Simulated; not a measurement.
## NaTe6: balancing the decomposition

The calculation used DFT PBE, scalar-relativistic, plane waves, PAW. Settings: cutoff 420 eV, Γ-centred meshes spaced at most about 0.3 Å⁻¹, and about 0.25 Å⁻¹ or finer for metals (2π included), Gaussian smearing. No spin polarisation.

The zero of energy is the elements' standard structures at the same level; no fitted shifts are applied.

These are static total energies at zero pressure. Spin–orbit coupling, which can matter for Te, is left out. In NaTe6 Pm-3m an odd number of electrons in the primitive cell allows no gap without spin; a larger cell or a magnetic state could open one. The reference form of Te is held partly by dispersion forces, which this level lacks.

A trial structure of NaTe6 (reached from: GdB6 type (Pm-3m); relaxed: space group Pm-3m (No. 221), a = 7.559 Å) has a formation energy of 0.276 eV/atom. It holds Te–Te pairs (shortest 2.74 Å). At its composition the lowest mixture among the elements and 2 reference phases computed alike (others may be missing) consists of these:

```csv
phase,source,ΔE_f (eV/atom)
Te (solid),element,0.000
NaTe3 (P-3c1),Materials Project,-0.389
```

**Question.** Write the balanced decomposition and find its energy per atom, per formula unit and per mole of formula units.

**Answer.** Balancing Na and Te gives NaTe6 → 3 Te + NaTe3. The left side holds 7 atoms, and the products take 3/7 (Te) and 4/7 (NaTe3) of them. The mixture therefore lies at 3/7 × (0.000) + 4/7 × (-0.389) = -0.222 eV/atom. The reaction energy is -0.222 − (0.276) = -0.498 eV/atom. Times 7 atoms that is -3.486 eV per NaTe6, and times 96.485 it is -336 kJ per mole of NaTe6. Decomposition is downhill, so the trial structure is unstable against this mixture.
